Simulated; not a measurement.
## Al2RuN3: balancing the decomposition

These are results of DFT PBE, scalar-relativistic, plane waves, PAW, not measurements. Settings: cutoff 420 eV, Γ-centred meshes spaced at most about 0.3 Å⁻¹, and about 0.25 Å⁻¹ or finer for metals (2π included), Gaussian smearing. No spin polarisation.

Energies over the elements count from the elements' standard structures at the same level (N₂ as a molecule), with no fitted energy shifts.

Temperature and zero-point effects are left out.

A trial structure of Al2RuN3 (reached from: a relaxed cell, shaken at random and relaxed again; relaxed: space group P1 (No. 1), a = 3.137 Å, b = 5.523 Å, c = 8.964 Å, α = 83.6°, β = 80.2°, γ = 74.0°) has a formation energy of -0.318 eV/atom. At its composition the lowest mixture among the elements and 9 reference phases computed alike (others may be missing) consists of these:

```json
{"phase": "Ru (solid)", "source": "element", "ΔE_f (eV/atom)": "0.000"}
{"phase": "N2 (gas)", "source": "element", "ΔE_f (eV/atom)": "0.000"}
{"phase": "AlN (P6_3mc)", "source": "COD", "ΔE_f (eV/atom)": "-1.368"}
```

Question: Write the balanced decomposition and find its energy per atom, per formula unit and per mole of formula units.

Answer: Balancing Al, Ru and N gives 2 Al2RuN3 → 2 Ru + N2 + 4 AlN. The left side holds 12 atoms, and the products take 2/12 (Ru), 2/12 (N2) and 8/12 (AlN) of them. The mixture therefore lies at 2/12 × (0.000) + 2/12 × (0.000) + 8/12 × (-1.368) = -0.912 eV/atom. The reaction energy is -0.912 − (-0.318) = -0.594 eV/atom. Times 6 atoms that is -3.564 eV per Al2RuN3, and times 96.485 it is -344 kJ per mole of Al2RuN3. Decomposition is downhill, so the trial structure is unstable against this mixture. Entropy of the gas would favour the products further at finite temperature.
